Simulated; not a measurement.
GaP (zinc blende) was relaxed and computed twice (plane waves, PAW), once with PBE and once with r²SCAN.

|  | run 1 | run 2 |
|---|---|---|
| cell | a = 5.507 Å, b = 5.507 Å, c = 5.507 Å, α = 90.00°, β = 90.00°, γ = 90.00° | a = b = c = 5.452 Å, α = β = γ = 90.00° |
| gap (eV) | 1.58 | 1.85 |
| ΔH_f (eV/atom) | -0.43 | -0.53 |
| B₀ by P(V) fit (GPa) | 76.6 | 87.6 |
| electron conductivity mass (mₑ) | 0.10 | 0.30 |

Problem. Which run used which functional?

Solution. Run 1 is PBE, run 2 is r²SCAN.

All cells were relaxed under the symmetry of their starts (and spin orders); stability against distortions was not tested throughout. Scalar-relativistic: spin–orbit coupling is off unless named, which matters more the heavier the elements.

Potentials: the earlier of the program's two PAW sets. The files were generated under PBE; for other functionals the program regenerates the frozen cores, and for LDA and PBEsol the local potential too.

The program is a plane-wave DFT code.

Formation energies count from the lowest solids of the elements computed at the same level, not from gases.
